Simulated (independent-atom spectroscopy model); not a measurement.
# Sr₂NiMoO₆: neutron scattering length density

Material: Sr₂NiMoO₆, density 5.786 g/cm³ (from a cell in the Crystallography Open Database). Calculated from tabulated bound coherent scattering lengths (real part) and cross sections, with absorption scaled as 1/v; nuclear scattering only.

Wavelength 4.75 Å.

| Item | Value |
| --- | --- |
| Scattering length density | 5.39 × 10⁻⁶ Å⁻² |
| Critical q | 0.0165 Å⁻¹ |
| Absorption coefficient | 0.206 cm⁻¹ |
| Incoherent coefficient | 0.0439 cm⁻¹ |
| N × coherent cross section (no crystal structure) | 0.464 cm⁻¹ |
| 1/e length, absorption and incoherent | 40.0 mm |
| X-ray scattering length density at Cu Kα (rₑNΣf₁, Henke) | 43.9 × 10⁻⁶ Å⁻² |
